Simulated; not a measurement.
# Relaxing rocksalt-structured CmAs

**What was measured.** A cell as deposited of cubic CmAs (space group Fm-3m), temperature not stated, from the Crystallography Open Database (1975), has a = 5.901 Å and 25.68 Å³/atom.

The computed numbers are results of PBE+U (U_eff = 4 eV on Cm 5f), scalar-relativistic (collinear spin) in a plane-wave PAW code at 420 eV, Γ-centred 8×8×8 mesh, 0.05 eV Gaussian smearing; PAW files: the program's generated set soft_2.

The start was a prototype's sites filled with these elements; the Crystallography Open Database holds the compound in this structure.

Starting cell, 8 % over the database's volume:

```
CELL_PARAMETERS angstrom
0.00000 3.02717 3.02717
3.02717 0.00000 3.02717
3.02717 3.02717 0.00000
ATOMIC_POSITIONS crystal
Cm 0.50000 0.50000 0.50000
As 0.00000 0.00000 0.00000
```

Moments typed, the run going on from the state of an earlier one (μB, in the order of the atoms): 7.0, 0.0.

The first steps of the search for zero pressure:

```
run  level  k-mesh        kind  V (Å³/atom)  P (GPa)  gap on the mesh (eV)  largest moment (μB)
  1  PBE+U   8×8×8  fixed cell        27.74     -2.8                 metal                 6.87
```

At which volume does PBE+U reach zero pressure?

26.57 Å³/atom, about 4.2 % under the start.

The steps that followed:

```
run  level  k-mesh        kind  V (Å³/atom)  P (GPa)  E − E(final) (meV/atom)  gap on the mesh (eV)  largest moment (μB)
  2  PBE+U   8×8×8  fixed cell        27.23     -1.6                      3.5                 metal                 6.86
  3  PBE+U   8×8×8  fixed cell        26.57      0.0                      0.0                 metal                 6.84
```

The cell is relaxed to zero pressure at this level.

The final structure (symmetry read at 0.01 Å). The structure is cubic, space group Fm-3m (No. 225). The conventional cell has a = 5.968 Å, b = 5.968 Å, c = 5.968 Å, α = 90.00°, β = 90.00°, γ = 90.00°. Cm (site symmetry m-3m) is surrounded by 6 As at 2.98 Å. As (site symmetry m-3m) is surrounded by 6 Cm at 2.98 Å. (Neighbours are counted to 15 % beyond the shortest distance.)

| atom | site | symmetry | x | y | z |
| --- | --- | --- | --- | --- | --- |
| Cm | 4b | m-3m | 0.5000 | 0.0000 | 0.0000 |
| As | 4a | m-3m | 0.0000 | 0.0000 | 0.0000 |

- Of 6 converged starts of the open shells, 6 reached the lowest state found.
- Among 5 magnetic starts the lowest energy, to 0.5 meV/atom, came from: ferromagnetic; small parallel starting moments. The next state (antiferromagnetic, doubled cell, propagation vector (0, 0, 1/2)) lies 4.7 meV/atom higher.
- At the final geometry the gap, band path included, is zero (metallic) and the site spin moments are Cm 6.84; As -0.13 μB.
- The equation of state gives B0 = 70 GPa.
- The runs in the table took roughly 0.6 core-minutes.

**What lies behind the numbers.**

Formal charges Cm³⁺, As³⁻ leave Cm³⁺ with an open 5f⁷ shell. The run still finds no gap: within 0.1 eV of the Fermi level the projected states are 52 % As 4p, 44 % Cm 6d.

Hund's first rule gives Cm³⁺ with 7 f electrons 7 unpaired spins, a spin moment of 7 μB; the run has 6.84 μB on Cm (atomic spheres) and 7.06 f electrons on orthogonalised orbitals. The moment is close to the ion's, so in this run the shell is localised and nearly fully polarised.

Bader charges against formal ones: Cm +1.50 (+3), As −1.50 (−3). The cations give up 50 % of the formal charge; Bader charges stay under formal ones because the anions' density reaches into the cations' basins, the more so the higher the formal charge and the softer the anion.

**Against experiment.** PBE+U gives 5.968 Å and 26.57 Å³/atom, +3.4 % in volume (+1.1 % in length) from the database's cell. PBE tends to overestimate volumes, and a Hubbard U, which takes the open shell out of the bonding, usually adds to that. Spin–orbit coupling, left out, also moves the volume of such heavy elements' compounds.

Scalar-relativistic only: spin–orbit splittings of the heavy atoms' levels are missing. The run wasn't fully tested for a lower electronic state. Site moments are of spin, integrated over atomic spheres.
